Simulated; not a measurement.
# Pa2O3 (La2O3-type structure)

Computed with an electronic-structure code (plane waves, PAW, 420 eV cutoff): PBE+U (U_eff = 3 eV on Pa 5f), scalar-relativistic, collinear spin, Γ-centred 8×8×4 mesh, 0.05 eV Gaussian smearing; PAW files: the program's generated set soft_2.

```
CELL_PARAMETERS angstrom
3.72182 -0.00010 0.00106
-1.86099 3.22334 0.00000
-0.00148 -0.00086 6.36746
ATOMIC_POSITIONS crystal
Pa 0.33331 0.66666 0.23204
Pa 0.66669 0.33334 0.76796
O 0.00000 0.00000 0.00000
O 0.33338 0.66669 0.62447
O 0.66662 0.33331 0.37553
```

The structure was built from a prototype; whether the compound forms in it isn't claimed.

Magnetic state: antiferromagnetic, site spin moments Pa 0.80, -0.80 μB.

The geometry was relaxed with PBE+U and stays fixed; the gap of the first row includes a band path, the others are on their meshes. A negative pressure means that the level wants a smaller cell.

| level | k-mesh | gap (eV) | P (GPa) | largest spin moment (μB) | f electrons (Löwdin) |
| --- | --- | --- | --- | --- | --- |
| PBE+U (U_eff = 3 eV on Pa 5f) | 8×8×4 | metal | 0.0 | 0.80 | 1.71 |

Question: Give the gap, the largest spin moment and the pressure for PBE+U (U_eff = 2 eV on Pa 5f) (8×8×4).

Answer: Gap zero (metallic), pressure -2.8 GPa, largest spin moment 0.74 μB.

Question: And under PBE+U (U_eff = 5 eV on Pa 5f) (8×8×4): gap, the largest spin moment, pressure?

Answer: Gap zero (metallic), pressure 3.5 GPa, largest spin moment 0.83 μB.

1 further run on this cell is left out: an axis equivalent by symmetry, a state in doubt, or a level under which the cell is compressed.

**Reading the ladder.**

From U = 2 to 5 eV on Pa the pressure goes from -2.8 to 3.5 GPa, the crystal stays metallic, and the largest spin moment goes from 0.74 to 0.83 μB. A larger U localises the open shell and takes it out of the bonding, so the cell wants to grow.

No row holds spin–orbit coupling, which matters for elements this heavy.

A U this large suits insulating oxides and halides; in metallic or weakly ionic compounds it tends to overlocalise the f shell and to swell the cell, often by several per cent. Moments, order and f weight that it makes in a metal aren't predictions.

Open d and f shells can converge to several self-consistent states; this is the one that the run reached.

Pressures are a third of the stress tensor's trace.

Time and hardware: 3 of the runs behind this (inputs of 5 atoms) took 19 to 90 s of wall time each, on 4 threads (processor not recorded). The program was a development build.
